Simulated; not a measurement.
A: HfO$_{2}$ (space group Pnma), a = 5.527 Å, b = 3.294 Å, c = 6.453 Å, α = β = γ = 90.00°
B: WP₂ (space group Cmc2_1), a = 3.149 Å, b = 11.136 Å, c = 4.953 Å, α = β = γ = 90.00°
C: hypothetical SnO$_{2}$ (space group P4_2/nmc), a = 3.5578 Å, b = 3.5578 Å, c = 5.4027 Å, α = 90.00°, β = 90.00°, γ = 90.00°
D: hypothetical Ga2O3 (space group P-3m1), a = b = 2.9931 Å, c = 6.9742 Å, α = β = 90.00°, γ = 120.00°

Scan: energy against volume (even scaling of the relaxed cell, symmetry kept). All come from one method, each on a k mesh of its own. All were relaxed with their symmetry unable to fall. Ga2O3 was placed on the given prototype; in this space group it isn't among the measured cells at hand, so it is a hypothetical phase, unless it forms under other conditions; the measured ambient cells at hand have space group No. 12 or 33 or 167. HfO2 is run without spin polarisation. SnO2 was placed on the given prototype; in this space group it isn't among the measured cells at hand, so it is a hypothetical phase, unless it forms under other conditions; the measured ambient cells at hand have space group No. 136. Spin-orbit coupling is left out. This structure of HfO2 comes from the Materials Project and wasn't matched to a measured cell, so whether it has been observed is unchecked; the measured ambient cells at hand have space group No. 14 or 225. WP2 is run without spin polarisation.

Q: Put the candidates in order of bulk modulus at fixed cell shape (fitted), highest first, for PBEsol (plane waves to 420 eV, PAW, scalar-relativistic).

A: A (255 GPa), B (204 GPa), C (172 GPa), D (115 GPa)

(Under strain, the slope of the energy per volume gives the stress and its curvature an elastic modulus.)
